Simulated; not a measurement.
Input:

Input:
```yaml
crystal:
  lattice:
    - [-3.8243210973, 3.8243210973, 5.4099986177]
    - [3.8243210973, -3.8243210973, 5.4099986177]
    - [3.8243210973, 3.8243210973, -5.4099986177]
  atoms:
    - { symbol: Cs, position: [0.75, 0.25, 0.5] }
    - { symbol: Cs, position: [0.25, 0.75, 0.5] }
    - { symbol: Ca, position: [0.0, 0.0, 0.0] }
    - { symbol: Ca, position: [0.5, 0.5, 0.0] }
    - { symbol: Cl, position: [0.7437177524, 0.2437177524, 0.9874355047] }
    - { symbol: Cl, position: [0.2562822476, 0.7562822476, 0.0125644953] }
    - { symbol: Cl, position: [0.2437177524, 0.2562822476, 0.5] }
    - { symbol: Cl, position: [0.7562822476, 0.7437177524, 0.5] }
    - { symbol: Cl, position: [0.25, 0.25, 0.0] }
    - { symbol: Cl, position: [0.75, 0.75, 0.0] }
kpoints:
  mp_grid: { grid: [5, 5, 5] }
hamiltonian:
  xc: r2scan
  pseudopotentials: { kind: paw }
scf:
  occupations: { method: fixed }
checkpoint: { read: static.run }
output: { write_density: true, elf: true, volumetric_format: npy }
basis: { fft_grid_basis: typed }
```

Output (shortened):

```
Pseudopotential: Cs, paw, valence charge 9
Pseudopotential: Ca, paw, valence charge 10
Pseudopotential: Cl, paw, valence charge 7
Functional definition: r2SCAN
Crystal: 10 atoms, lattice volume = 316.494 Å³
Basis set: ecut = 500 eV, 7991 PW (Γ), exchange–correlation on 240×240×240 points (64 copies of the dense FFT grid, shifted against one another)
Bands: 50, of which v1, the nominal top of the filled ones, is band 40 counted from 1 (39 counted from 0)
Symmetry: 16 space group operations
Space group: I4/mcm (ITA 140), of the structure as read, at distance tolerance 6.8e-5 Å
k-points: 18 of 125
Stability of the state it starts from, as read at its close in the unpolarized treatment …
iter 1 solved again at ethr=1.39e-7 eV; its pass at ethr=3.10e-3 eV (dr2=1.11e-4 eV) is discarded
SCF iter   1: F=—  HF=-21542.531436 eV  |F-HF|=—  |Δ(HF+E_count)|=         —  Δρ=2.11e-7  dr2=5.19e-11  dr2_τ=2.17e-11  ethr=1.39e-7  ⟨swp⟩=7.3  Hψ=7598  notcnv=0  defer=141
preconditioner: auto → Resta (q_TF=auto, 2.169 Å⁻¹)
SCF iter   2: F=—  HF=-21542.531608 eV  |F-HF|=—  |Δ(HF+E_count)|=   1.72e-4  Δρ=1.03e-7  dr2=2.00e-11  dr2_τ=1.80e-11  ethr=1.00e-12  ⟨swp⟩=21.1  Hψ=6490  notcnv=0
SCF iter   3: F=-21542.531608 eV  HF=-21542.531608 eV  |F-HF|=0.00e0  |Δ(HF+E_count)|=  3.64e-12  Δρ=6.10e-8  dr2=5.72e-12  dr2_τ=1.05e-12  ethr=1.00e-12  ⟨swp⟩=1.0  Hψ=1881  notcnv=0
SCF 1 converged in 3 iterations: F = -21542.531608 eV  dr2 = 5.72e-12
SCF converged after 3 iterations
Free energy (F): -21542.531608 eV
Harris-Foulkes:  -21542.531608 eV  (|F-HF|=0.00e0)
Internal energy: -21542.531608 eV  (E = F + TS)
E sigma→0 (E₀):  -21542.531608 eV
Fermi energy:    1.663324 eV
--- Per-component energies (eV) ---
  E_band       = -602.992334
  E_kinetic    = 1808.899164
  E_local      = -3868.712458  (includes V_loc(G=0)·N_el)
  E_nonlocal   = 353.957663
  E_hartree    = 1317.668467
  E_xc         = -1228.053512
  E_vxc        = -1478.410290  (∫ρ·V_xc dr)
  E_paw        = -15913.484298  (= ΣΔE_a)
  E_vpaw       = -134.000993  (= ΣTr[D̂ρ^β])
  E_aug_tail   = 0.000215  (compensation charges beyond the density's cutoff)
  E_vtau       = 79.937481  (kinetic-family band-sum trace: ∫τ·v_τ [+ j·A + Jᵃ·Aᵃ] dr)
  E_ewald      = -4011.646836
  E_core_change = -1.160013  (= ΣΔE_core)
  E_smearing   =  0.000000  (= −TS)
  E_closure    = 0.000000  (closes the sum)
  Σ components = -21542.531608   (vs F -21542.531608, Δ=0.00e0)
  [band-id]    e_kinetic+e_local+e_nonlocal+2·e_hartree+e_vxc+e_vpaw+e_augmentation_tail+e_vtau = -602.992285   (vs E_band -602.992334, Δ=4.89e-5)
--- Band table (eV; the first three rows and the last of 18) ---
  k-point 0: bands = ["-37.9116", "-37.9110", "-18.1161", "-18.1161", "-18.1161", "-18.0790", "-18.0789", "-18.0789", "-17.7617", "-17.7502", "-11.7174", "-11.3760", "-11.3760", "-11.3282", "-11.3280", "-11.3280", "-4.3435", "-4.3435", "-4.3421", "-4.2436", …
  k-point 1: bands = ["-37.9115", "-37.9110", "-18.1163", "-18.1162", "-18.1031", "-18.0927", "-18.0789", "-18.0788", "-17.7594", "-17.7512", "-11.6810", "-11.3859", "-11.3747", "-11.3654", "-11.3313", "-11.3311", "-4.3173", "-4.3160", "-4.2903", "-4.2330", …
  k-point 2: bands = ["-37.9114", "-37.9111", "-18.1166", "-18.1165", "-18.1147", "-18.0818", "-18.0786", "-18.0785", "-17.7559", "-17.7529", "-11.6320", "-11.4779", "-11.3725", "-11.3378", "-11.3362", "-11.3354", "-4.2743", "-4.2732", "-4.2155", "-4.2153", …
  k-point 17: bands = ["-37.9113", "-37.9112", "-18.1181", "-18.1133", "-18.1130", "-18.0822", "-18.0821", "-18.0783", "-17.7549", "-17.7536", "-11.5979", "-11.5152", "-11.3679", "-11.3425", "-11.3406", "-11.3318", "-4.2641", "-4.2496", "-4.2254", "-4.2176", …
```

Cost: about 30 core-seconds (a rough figure) on shared cores.

The workflow started from a Materials Project entry (that database holds measured and hypothetical structures alike); the Crystallography Open Database copy checked does not list it. Whether it is the stable phase at ambient conditions was not checked. The cell lies within 0.15 Å of space group Pm-3m (cubic perovskite), so the lower symmetry may be a remainder of the relaxation. The cell was relaxed with r²SCAN under the symmetry of its start; its stability against distortions is not shown here. Scalar-relativistic: spin–orbit coupling is off unless named, which matters more the heavier the elements.

Potentials: the later of the program's two PAW sets.

The program is a plane-wave DFT code.
